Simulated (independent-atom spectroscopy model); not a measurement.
Simulated for a thin specimen: atoms × partial cross section (first Born approximation, Dirac-Hartree-Slater continuum), single scattering, no white lines or giant resonances. Listed are K, p, d and f edges from 35 to 3200 eV; where a pair is split by more than 0.35 of the window only the lower edge is given, and overlap of windows is ignored. Conditions: 300 keV beam, collection semi-angle 10 mrad, window 50 eV.

Q: Every element of the compound shows at least one peak. Which elements are present, and in what ratio?

```
edge (eV)  relative intensity
       99               100.0
      179                41.8
      330                 5.8
     1839               0.068
     2223                0.13
```

In this model the signal per atom, relative to the largest, is 1.00 for the peak at 99, 0.279 for the peak at 179.

A: Zr₃Si₂. Assignments: 99 Si L2,3, 179 Zr M4,5, 330 Zr M2,3, 1839 Si K, 2223 Zr L3. Intensity over signal per atom gives Si 100.0/1.00 ≈ 100, Zr 41.8/0.279 ≈ 150, in the ratio 2 : 3.
